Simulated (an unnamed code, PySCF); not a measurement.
Question: Find candidates with highest occupied level -8.8 to -6.2 eV (r2SCAN/def2-TZVPD, PySCF); atomisation energy 420 to 660 kcal/mol (CCSD(T)/CBS(cc-pV(Q+d)Z,cc-pV(5+d)Z) + [CCSDT(Q) - CCSD(T)]/cc-pV(D+d)Z + core + X2C, the unnamed code).

Answer: One answer among several that fit: 

| substance | highest occupied level | atomisation energy | conditions |
|---|---|---|---|
| H6Si2 (SMILES [SiH3][SiH3]) | -7.53 eV | 534.6 kcal/mol | gas phase, geometry TPSSh-D3(BJ)/def2-TZVP; electronic, to ground-state atoms. No spin-orbit coupling |

Stability and synthesis are not judged here.
